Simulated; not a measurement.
Ba:
```xyz
1
Lattice="0.0000 3.5458 3.5501 2.5136 0.0000 3.5501 2.5136 3.5458 0.0000" Properties=species:S:1:pos:R:3 pbc="T T T"
Ba     2.5136     3.5458     3.5501
```

Relaxed with PBE. Special points in fractions of this cell's reciprocal vectors: Γ (0.000, 0.000, 0.000); Y (0.500, 0.000, 0.500); C0 (0.500, 0.250, 0.750); A0 (0.500, 0.750, 0.250); Z (0.500, 0.500, 0.000); B0 (0.998, 0.500, 0.498); D0 (0.002, 0.500, 0.502); T (0.000, 0.500, 0.500); G0 (0.002, 0.502, 0.500); H0 (0.998, 0.498, 0.500); L (0.500, 0.500, 0.500).

Problem. List the band energies nearest the Fermi level at these points for plane-wave PAW PBE.

Solution. In eV from the Fermi level; about four levels below and three above (degenerate sets whole), none deeper than 8.9 eV; points with the same levels are listed once.

```
k         below           above
--  -----------  --------------
Γ         -2.73  1.83 1.84 1.85
Y         -0.87  0.70 1.23 3.21
C0            –  0.52 0.53 0.53
Z         -0.88  0.70 1.23 3.21
B0  -0.53 -0.53  4.00 4.02 4.02
L         -0.88  0.71 1.22 3.20
```

Space group I4/mmm (nearly bcc (W type)). The cell lies within 0.08 Å of space group Im-3m (bcc (W type)), so the lower symmetry may be a remainder of the relaxation. Symmetry was held in the PBE relaxation. Point labels and valley counts follow the cell and symmetry of the run, lower than the named group. Spin–orbit coupling is left out wherever it is not named.

Potentials: the later of the program's two PAW sets.
